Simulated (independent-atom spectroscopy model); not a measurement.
**Angle-resolved photoemission from 0.56 nm TiSi₂ on InP**

Model calculation of the angle-resolved photoelectron peak ratio of a uniform film on a substrate, with effective attenuation lengths from TPP-2M inelastic mean free paths (nominal band gaps) corrected for elastic scattering by the single-scattering albedo, Dirac-Hartree-Slater cross sections, magic-angle geometry in the dipole approximation. Angles are from the surface normal. Film TiSi₂ (3.63 g/cm³) on InP (4.81 g/cm³), photon energy 9251.7 eV, peaks Ti 1s (film) and In 2p3/2 (substrate).

Attenuation lengths: 6.62 nm for the film peak in the film, 8.26 nm for the substrate peak in the film and 8.48 nm in the substrate.

The ratio is R = R∞·[1 − exp(−d/(L_f cos θ))]/exp(−d/(L_s cos θ)), with L_f and L_s the first two lengths and R∞ = 0.7345 the ratio of the bulk signals, which holds the third.

```tsv
emission angle (°)	film/substrate ratio
0	0.0638
10	0.0648
20	0.0680
30	0.0739
40	0.0839
45	0.0912
50	0.101
55	0.113
```
